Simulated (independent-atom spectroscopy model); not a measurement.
# X-ray fluorescence of Ca₃SiO₅

Material: Ca₃SiO₅, density 3.002 g/cm³ (from a DFT-relaxed cell). Calculated with the Sherman equation for a thick sample under monochromatic light: primary fluorescence only, ideal detector. Only a fixed set of main lines is modelled (Kα, Kβ; from Sc Lℓ, Lη, Lα, Lβ1-4,6,15, Lγ1-3; from Gd Mα and Mβ, which are rough), and Siegbahn partners within 80 eV are merged at their weighted mean. Lines under 1 keV or 0.3 % are left out.

Conditions: 59.54 keV photons, incidence 30°, take-off 60° from the surface.

```csv
energy (keV),assignment,relative intensity,depth (μm)
1.740,"Si Kα1,2",0.35,2.8
3.690,"Ca Kα1,2",100.0,15
4.013,"Ca Kβ1,3",15.8,19
```

The depth is the 1/e sampling depth of each line in this geometry.

Question: How do the shares of the listed intensity compare with the atomic fractions?

Answer: Ca: 99.7 % of the intensity, 33.3 % of the atoms; Si: 0.3 % of the intensity, 11.1 % of the atoms. Excitation, fluorescence yield and absorption in the matrix differ from line to line. No peak is listed for O (not excited, outside the range or under the cut).
